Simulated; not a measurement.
Crystals of one structure type (rock salt) and one family of elements, relaxed and computed with r²SCAN in a plane-wave PAW code; HSE06 gaps on those cells.

| crystal | gap (eV) | HSE06 gap (eV) |
|---|---|---|
| BeS | 1.33 | 1.73 |
| MgS | 3.47 | 3.80 |
| SrO | 3.80 | ? |
| CaO | 4.20 | 5.31 |
| MgO | 5.68 | 6.52 |

Task: Fit a straight line to E_g(HSE06) against E_g and predict the withheld value.

Result: Least squares on the 4 shown rows: E_g(HSE06) = 1.130 × E_g + (0.193), with a scatter of 0.25. For SrO this gives 4.49. The run itself gave 4.80, above the line by somewhat more than the scatter.

Typed or built starts, not in the databases checked: BeS, rock salt (a hypothetical form here; BeS normally crystallises as zinc blende). All cells were relaxed under the symmetry of their starts (and spin orders); stability against distortions was not tested throughout. Spin–orbit coupling is left out wherever it is not named.

Potentials: the earlier of the program's two PAW sets.
